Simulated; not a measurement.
A run. Input:

Input:
```yaml
crystal:
  lattice:
    - [1.5561454013, 0.8984409664, 7.500726694]
    - [-1.5561454013, 0.8984409664, 7.500726694]
    - [0.0, -1.7968819327, 7.500726694]
  atoms:
    - { symbol: Li, position: [0.7777720792, 0.7777720792, 0.7777720792] }
    - { symbol: Li, position: [0.2222279208, 0.2222279208, 0.2222279208] }
    - { symbol: Li, position: [0.0, 0.0, 0.0] }
kpoints:
  mp_grid: { grid: [15, 15, 15] }
hamiltonian:
  xc: r2scan
  pseudopotentials: { kind: paw }
scf:
  occupations: { method: gaussian, width: 0.1 }
relax:
  f_tol: 0.01
  max_steps: 60
  cell: { stress_tol: 0.008 }
output: { eigenvalues: true }
```

Output (shortened):

```
basis.fft_grid_basis auto: the FFT boxes are laid along the combinations [[1, 0, -1], [0, 1, -1], [0, 0, 1]] of the cell's own vectors, 3.112, 3.112 and 7.713 …
Pseudopotential: Li, paw, valence charge 3
Functional definition: r2SCAN
Crystal: 3 atoms, lattice volume = 62.921 Å³
Basis set: ecut = 500 eV, 1569 PW (Γ), FFT grids on a1−a3, a2−a3, a3, exchange–correlation on 96×96×240 points (64 copies of the dense FFT grid, shifted against one another)
Bands: 9, of which v1, the nominal top of the filled ones, is band 5 counted from 1 (4 counted from 0)
Symmetry: 12 space group operations
Space group: R-3m (ITA 166), of the structure as read, at distance tolerance 4.0e-5 Å
k-points: 344 of 3375
SCF 1 converged in 6 iterations: F = -615.404230 eV  dr2 = 6.82e-10
relax step   1: F+E_penalty+E_count = -615.40423016 eV  Δ(F+E_penalty+E_count) = +0.000e0 eV  max|allowed force component| = 8.322e-4 eV/Å  Δτ_max = 0.0000 Å  P = +0.014 GPa  Ω = 62.921 Å³  (6 SCF iters, dr2 threshold 1.00e-7 eV, accepted)
Crystal: 3 atoms, lattice volume = 62.955 Å³
SCF 2 converged in 4 iterations: F = -615.404486 eV  dr2 = 2.54e-8
relax step   2: F+E_penalty+E_count = -615.40448561 eV  Δ(F+E_penalty+E_count) = -2.555e-4 eV  max|allowed force component| = 3.917e-4 eV/Å  Δτ_max = 0.0006 Å  P = +0.007 GPa  Ω = 62.955 Å³  energy of the carried Pulay correction = -8.798e-7 eV  (4 SCF iters, …
Crystal: 3 atoms, lattice volume = 63.009 Å³
Basis set: ecut = 500 eV, 1599 PW (Γ), FFT grids on a1−a3, a2−a3, a3, exchange–correlation on 96×96×240 points (64 copies of the dense FFT grid, shifted against one another)
SCF 3 converged in 6 iterations: F = -615.404345 eV  dr2 = 2.88e-9
relax step   3: F+E_penalty+E_count = -615.40434491 eV  Δ(F+E_penalty+E_count) = +1.407e-4 eV  max|allowed force component| = 2.993e-2 eV/Å  Δτ_max = 0.0144 Å  P = -0.004 GPa  Ω = 63.009 Å³  energy of the carried Pulay correction = -2.420e-6 eV  (6 SCF iters, …
Crystal: 3 atoms, lattice volume = 62.979 Å³
SCF 4 converged in 8 iterations: F = -615.404797 eV  dr2 = 7.37e-14
relax step   4: F+E_penalty+E_count = -615.40479650 eV  Δ(F+E_penalty+E_count) = -3.109e-4 eV  max|allowed force component| = 1.194e-4 eV/Å  Δτ_max = 0.0002 Å  P = +0.001 GPa  Ω = 62.979 Å³  energy of the carried Pulay correction = -1.575e-6 eV  (8 SCF iters, accepted)
Crystal: 3 atoms, lattice volume = 62.978 Å³
Basis set: ecut = 500 eV, 1581 PW (Γ), FFT grids on a1−a3, a2−a3, a3, exchange–correlation on 96×96×240 points (64 copies of the dense FFT grid, shifted against one another)
SCF 5 converged in 4 iterations: F = -615.404829 eV  dr2 = 1.26e-9
relax step   5: F+E_penalty+E_count = -615.40482902 eV  Δ(F+E_penalty+E_count) = -3.252e-5 eV  max|allowed force component| = 3.870e-5 eV/Å  Δτ_max = 0.0000 Å  P = +0.001 GPa  Ω = 62.978 Å³  energy of the carried Pulay correction = -1.607e-6 eV  (4 SCF iters, …
Crystal: 3 atoms, lattice volume = 62.983 Å³
SCF 6 converged in 4 iterations: F = -615.404830 eV  dr2 = 1.32e-11
relax step   6: F+E_penalty+E_count = -615.40483003 eV  Δ(F+E_penalty+E_count) = -1.017e-6 eV  max|allowed force component| = 4.693e-5 eV/Å  Δτ_max = 0.0000 Å  P = +0.000 GPa  Ω = 62.983 Å³  energy of the carried Pulay correction = -1.743e-6 eV  (4 SCF iters, …
Crystal: 3 atoms, lattice volume = 62.983 Å³
SCF 7 converged in 7 iterations: F = -615.404832 eV  dr2 = 6.79e-13
relax step   7: F+E_penalty+E_count = -615.40483158 eV  Δ(F+E_penalty+E_count) = -1.544e-6 eV  max|allowed force component| = 4.675e-5 eV/Å  Δτ_max = 0.0000 Å  P = +0.000 GPa  Ω = 62.983 Å³  stress off target by 3.70e-4 GPa  SCF on the basis re-selected at …
SCF converged after 7 iterations
Free energy (F): -615.404832 eV
Harris-Foulkes:  -615.404832 eV  (|F-HF|=4.55e-13)
Internal energy: -615.396830 eV  (E = F + TS)
E sigma→0 (E₀):  -615.400831 eV
Entropy (-TS):   -0.008002 eV (-2.667 meV/atom)
Fermi energy:    0.957517 eV
--- Per-component energies (eV) ---
  E_band       = -284.703597
  E_kinetic    = 63.381262
  E_local      = -400.012584  (includes V_loc(G=0)·N_el)
  E_nonlocal   = -99.982058
  E_hartree    = 118.956452
  E_xc         = -28.765977
  E_vxc        = -40.986069  (∫ρ·V_xc dr)
  E_paw        = -65.451039  (= ΣΔE_a)
  E_vpaw       = -47.499663  (= ΣTr[D̂ρ^β])
  E_aug_tail   = -0.000302  (compensation charges beyond the density's cutoff)
  E_vtau       = 2.482915  (kinetic-family band-sum trace: ∫τ·v_τ [+ j·A + Jᵃ·Aᵃ] dr)
  E_ewald      = -203.522584
  E_smearing   = -0.008002  (= −TS)
  E_closure    =  0.000000  (closes the sum)
  Σ components = -615.404832   (vs F -615.404832, Δ=0.00e0)
--- Forces (eV/Å), atoms counted from 1 ---
  atom   1  Li     0.00000000     0.00000000    -0.00004675
  atom   2  Li     0.00000000     0.00000000     0.00004675
  atom   3  Li     0.00000000     0.00000000     0.00000000
  max |Σ_I F_I| component: 0.0 eV/Å
--- Stress (GPa, compression-positive) ---
        0.000369       0.000000       0.000000
        0.000000       0.000369       0.000000
        0.000000       0.000000      -0.000370
  P = ⅓ Tr σ = 0.0001 GPa (0.001 kbar)
--- Band table (eV; the first three rows and the last of 344) ---
  k-point 0: bands = ["-47.1934", "-47.1814", "-47.1805", "-2.9181", "-0.7838", "-0.7833", "6.9479", "6.9522", "14.8110"]
  k-point 1: bands = ["-47.1928", "-47.1811", "-47.1800", "-2.8399", "-0.7930", "-0.6095", "6.7965", "7.2015", "13.7530"]
  k-point 2: bands = ["-47.1909", "-47.1802", "-47.1787", "-2.6051", "-0.6408", "-0.2701", "6.7243", "7.5471", "11.9495"]
  k-point 343: bands = ["-47.1891", "-47.1883", "-47.1765", "-2.3232", "-2.2751", "1.0692", "3.9836", "12.0198", "12.2513"]
--- Relaxed structure (6 steps of the walk, 5 accepted, 1 SCFs on fresh bases) ---
  F+E_penalty+E_count = -615.40483158 eV   max|allowed force component| = 4.675e-5 eV/Å   (the final SCF, on the basis selected at the relaxed cell)
  cell:  # Å, volume = 62.9832 Å³
    - [1.5476921325073218, 0.8935604693426334, 7.5904056691029815]
    - [-1.5476921325073218, 0.8935604693426334, 7.5904056691029815]
    - [0.0, -1.78712093863467, 7.5904056691089385]
  atoms:
    - { symbol: Li, position: [0.7777584100518343, 0.7777584100518343, 0.7777584100518345] }
    - { symbol: Li, position: [0.22224158994816534, 0.22224158994816534, 0.22224158994816537] }
    - { symbol: Li, position: [0.0, 0.0, 0.0] }
```

Cost: roughly 120 core-seconds on shared cores.

The workflow started from a Materials Project entry (that database holds measured and hypothetical structures alike); the Crystallography Open Database files this formula in space group No. 166, but the cells were not matched. It is not the phase usual at ambient conditions (space group No. 229). The r²SCAN relaxation kept the symmetry of its start; whether a distortion lowers the energy is not shown.

Potentials: the later of the program's two PAW sets.

The program is a plane-wave DFT code.
